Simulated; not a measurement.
CdTe (zinc blende, space group No. 216) under volume change, r²SCAN (plane waves, PAW), scaled uniformly.

```json
[
 {"V (Å³/atom)": "32.080", "E − E(relaxed) (meV/atom)": "42.9", "P (GPa)": "4.73", "gap on the k-mesh (eV)": "1.47"},
 {"V (Å³/atom)": "33.137", "E − E(relaxed) (meV/atom)": "17.9", "P (GPa)": "2.88", "gap on the k-mesh (eV)": "1.37"},
 {"V (Å³/atom)": "34.195", "E − E(relaxed) (meV/atom)": "4.2", "P (GPa)": "1.32", "gap on the k-mesh (eV)": "1.26"},
 {"V (Å³/atom)": "35.252", "E − E(relaxed) (meV/atom)": "0.0", "P (GPa)": "0.00", "gap on the k-mesh (eV)": "1.16"},
 {"V (Å³/atom)": "36.310", "E − E(relaxed) (meV/atom)": "3.8", "P (GPa)": "-1.11", "gap on the k-mesh (eV)": "1.07"},
 {"V (Å³/atom)": "37.368", "E − E(relaxed) (meV/atom)": "14.3", "P (GPa)": "-2.05", "gap on the k-mesh (eV)": "0.98"},
 {"V (Å³/atom)": "38.425", "E − E(relaxed) (meV/atom)": "30.5", "P (GPa)": "-2.84", "gap on the k-mesh (eV)": "0.89"}
]
```

**Question.** What does a third-order Birch–Murnaghan fit give for V₀, B₀ and B′?

**Answer.** V₀ = 35.25 Å³/atom, B₀ = 40.3 GPa, B′ = 4.6.

**Question.** How does the gap respond to pressure near equilibrium?

**Answer.** dE_g/d ln V ≈ -3.2 eV, so dE_g/dP = −(dE_g/d ln V)/B₀ ≈ 79 meV/GPa (for the gap sampled on this mesh).

Space group F-43m (zinc blende). The r²SCAN relaxation kept the symmetry of its start; of distortions, only those at the zone centre were tested. Scalar-relativistic: spin–orbit coupling is off unless named, which matters more the heavier the elements.

Potentials: the later of the program's two PAW sets.
